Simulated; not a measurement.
According to PBEsol (plane waves, PAW), CoPt3 in the Cu3Au type structure (Pm-3m) relaxes to a = 3.831 Å. Co has 12 nearest neighbours from 2.71 Å (cuboctahedral); Pt has 12 nearest neighbours from 2.71 Å (cuboctahedral). Against the elements it lies at -0.050 eV/atom, with no fitted shifts.

Electronic character: metallic (no gap). The magnetic state found is ferromagnetic. The net moment is 0.71 μB per atom.

The bulk modulus is 2640 kbar. The relaxed-ion elastic constants in GPa are C11 = 370, C12 = 212, C44 = 134. The elastic constants imply a Debye temperature near 330 K.

Symmetry was held in the PBEsol relaxation. Magnetic state: ferromagnetic, chosen from 4 collinear starts compared on coarse meshes (ties went to the first, and starts can fall back to one state), not a proven ground state. As this level gives no gap, shear constants depend on the k-mesh and smearing (Fermi–Dirac, 0.1 eV here). The references are the lowest solids computed at this level, not always the standard phases. Scalar-relativistic: spin–orbit coupling is off unless named, which matters more the heavier the elements.

Potentials: the later of the program's two PAW sets.
